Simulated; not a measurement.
MoS₂:
```xyz
3
Lattice="3.1945 0.0000 0.0000 -1.5973 2.7665 0.0000 0.0000 0.0000 6.9232" Properties=species:S:1:pos:R:3 pbc="T T T"
Mo     0.0000     0.0000     0.0000
S      0.0000     1.8444     1.5828
S      1.5973     0.9222     5.3404
```

Relaxed with PBE. Special points in fractions of this cell's reciprocal vectors: Γ (0.000, 0.000, 0.000); M (0.500, 0.000, 0.000); K (0.333, 0.333, 0.000); A (0.000, 0.000, 0.500); L (0.500, 0.000, 0.500); H (0.333, 0.333, 0.500).

**Question.** List the band energies nearest the Fermi level at these points for the unnamed program at the PBE level (PAW).

**Answer.** In eV from the Fermi level; about four levels below and three above (degenerate sets whole), none deeper than 8.9 eV; points with the same levels are listed once.

| k | below | above |
|---|---|---|
| Γ | -0.95 -0.95 -0.26 -0.26 | 3.12 3.12 5.65 |
| M | -4.04 -3.03 -2.01 -1.65 | 1.01 1.71 3.38 |
| K | -5.41 -3.90 -3.90 -3.66 | 0.56 0.56 0.74 |
| A | -0.95 -0.95 -0.58 -0.27 -0.27 | 3.17 3.17 5.84 |
| L | -4.06 -2.68 -2.19 -1.60 | 1.01 1.73 3.27 |
| H | -5.35 -3.89 -3.89 -3.79 | 0.34 0.34 0.75 |

Space group P-3m1 (CdI2 type). A made-up cell: these elements were put on the sites of a structure type; the Crystallography Open Database copy checked does not list it. It is not the phase usual at ambient conditions (space group No. 160, 194). Symmetry was held in the PBE relaxation; whether a distortion lowers the energy is not shown. The run is not spin-polarised. A crystal of weakly bound layers computed without a dispersion correction: the cell and the soft elastic constants depend strongly on that. Spin–orbit coupling is left out wherever it is not named.

Potentials: the later of the program's two PAW sets.
